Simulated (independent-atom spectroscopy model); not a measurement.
**Electron backscattering and penetration of Cs₂ZnI₄**

Material: Cs₂ZnI₄, density 4.161 g/cm³ (from a DFT-relaxed cell). Monte Carlo simulation with 6000 electron tracks, free-atom Dirac elastic cross sections and the Joy-Luo stopping power; no straggling, secondaries or channelling.

Beam tilt 45° from the normal.

| beam (keV) | backscatter coefficient | mean exit energy / beam energy | depth holding 99 % of tracks (nm) | median deposition depth (nm) | radius holding 90 % of exits (nm) |
| --- | --- | --- | --- | --- | --- |
| 3 | 0.49 | 0.75 | 130 | 31 | 66 |
| 20 | 0.51 | 0.78 | 2200 | 600 | 1200 |
| 50 | 0.52 | 0.79 | 9700 | 2700 | 5500 |

Run: 2.4 s of CPU time on 1 thread of Intel(R) Xeon(R) Processor @ 2.60GHz (shared host), peak memory 0.87 GiB.
